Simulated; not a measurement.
AlPd:
```xyz
2
Lattice="3.0510 0.0000 0.0000 0.0000 3.0510 0.0000 0.0000 0.0000 3.0510" Properties=species:S:1:pos:R:3 pbc="T T T"
Pd     0.0000     0.0000     0.0000
Al     1.5255     1.5255     1.5255
```

Relaxed with r²SCAN. Special points in fractions of this cell's reciprocal vectors: Γ (0.000, 0.000, 0.000); X (0.000, 0.500, 0.000); M (0.500, 0.500, 0.000); R (0.500, 0.500, 0.500).

Question: List the band energies nearest the Fermi level at these points for plane-wave PAW r²SCAN with spin–orbit coupling.

Answer: In eV from the Fermi level; about four levels below and three above (degenerate sets whole), none deeper than 8.9 eV; points with the same levels are listed once.

```tsv
k	below	above
Γ	-3.12 -3.12 -3.12 -3.12 -2.83 -2.83	4.61 4.61 4.90 4.90 4.90 4.90
X	-2.86 -2.86 -1.19 -1.19	6.89 6.89 9.61 9.61
M	-2.85 -2.85 -2.08 -2.08	2.23 2.23 2.93 2.93
R	-2.02 -2.02 -2.02 -2.02	1.77 1.77 2.12 2.12
```

Space group Pm-3m (CsCl type). The start of the workflow was typed in or built on a structure type; the Crystallography Open Database copy checked does not list it. Its standing as an ambient phase is unchecked. The cell was relaxed with r²SCAN under the symmetry of its start; whether a distortion lowers the energy is not shown. No spin polarisation was allowed.

Potentials: the later of the program's two PAW sets.
